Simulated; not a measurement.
# Data sheet: Co₃S₄ (DFT)

Co3S4:
```
CELL_PARAMETERS angstrom
      0.00000     4.72212     4.72212
      4.72212     0.00000     4.72212
      4.72212     4.72212     0.00000
ATOMIC_POSITIONS crystal
  Co 0.87500 0.37500 0.37500
  Co 0.37500 0.37500 0.37500
  Co 0.37500 0.37500 0.87500
  Co 0.37500 0.87500 0.37500
  Co 0.75000 0.75000 0.75000
  Co 0.00000 0.00000 0.00000
  S  0.13681 0.13681 0.58956
  S  0.61319 0.16044 0.61319
  S  0.58956 0.13681 0.13681
  S  0.61319 0.61319 0.61319
  S  0.13681 0.58956 0.13681
  S  0.61319 0.61319 0.16044
  S  0.13681 0.13681 0.13681
  S  0.16044 0.61319 0.61319
```
The run is spin-polarised; directions of the spins, atom by atom: 0 0 0 0 ↓ ↑ 0 0 0 0 0 0 0 0.

Space group Fd-3m (No. 227); conventional cell a = 9.444 Å, b = 9.444 Å, c = 9.444 Å, α = 90.00°, β = 90.00°, γ = 90.00°.

Method: r²SCAN (plane waves, PAW). The cell and atoms are relaxed at this level. Other levels are named where they apply.

Cell and energy:

| Quantity | Value |
|---|---|
| Volume per atom | 15.04 Å³ |
| Density | 4.81 g/cm³ |
| Formation energy from the elements (no fitted shifts) | -52 kJ/mol of atoms |

Electronic structure:

| Quantity | Value |
|---|---|
| Band gap | 0.48 eV (indirect) |
| Valence-band maximum | at L |
| Conduction-band minimum | on the X–U line, 31 % of the way from X |
| Smallest direct gap on the standard path | 0.62 eV |

Magnetism:

| Quantity | Result |
|---|---|
| Magnetic order | antiferromagnetic |
| Net moment | 0.00 μB per atom |

The workflow started from a Materials Project entry (that database holds measured and hypothetical structures alike); the Crystallography Open Database files this formula in space group No. 227, but the cells were not matched. Its standing as an ambient phase is unchecked. Symmetry was held in the r²SCAN relaxation, as lowered by the spin order; its stability against distortions is not shown here. Spin order of the final state: antiferromagnetic, chosen from 2 collinear starts compared on coarse meshes (ties went to the first, and starts can fall back to one state), not a proven ground state. Other orbital occupations within this spin state were not tried. No Hubbard U is applied. Point labels follow the cell and symmetry of the run, lower than the named group. The references are the lowest solids computed at this level, not always the standard phases.

Potentials: the earlier of the program's two PAW sets. The files were generated under PBE; for other functionals the program regenerates the frozen cores, and for LDA and PBEsol the local potential too.
